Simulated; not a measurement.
A: LaN (rock salt), a = b = c = 5.3104 Å, α = β = γ = 90.00°
B: hypothetical Ti (diamond), a = b = c = 5.679 Å, α = β = γ = 90.00°
C: hypothetical C (space group Pm-3n), a = b = c = 3.8768 Å, α = β = γ = 90.00°
D: Hf3N4 (space group I-43d), a = b = c = 6.7342 Å, α = β = γ = 90.00°

Scan: energy against volume (even scaling of the relaxed cell, symmetry kept). All come from one method, each on a k mesh of its own. All were relaxed with their symmetry unable to fall. At this level the bands of LaN touch or barely overlap. C was placed on the given prototype; in this space group it isn't among the measured cells at hand, so it is a hypothetical phase, unless it forms under other conditions; the measured ambient cells at hand have space group No. 194 or 225 or 227. Hf3N4 is run without spin polarisation. LaN is run without spin polarisation. Spin-orbit coupling is left out. The relaxation of LaN began in P3_121 and ended in this group. Ti is run without spin polarisation. Ti was placed on the diamond prototype; in this space group it isn't among the measured cells at hand, so it is a hypothetical phase, unless it forms under other conditions; the measured ambient cells at hand have space group No. 194 or 229.

### Question
Put the candidates in order of bulk modulus (fitted), lowest first, for PBE (plane waves to 420 eV, PAW, scalar-relativistic).

### Answer
B (35.8 GPa), A (122 GPa), C (149 GPa), D (198 GPa)

(Under strain, the slope of the energy per volume gives the stress and its curvature an elastic modulus.)
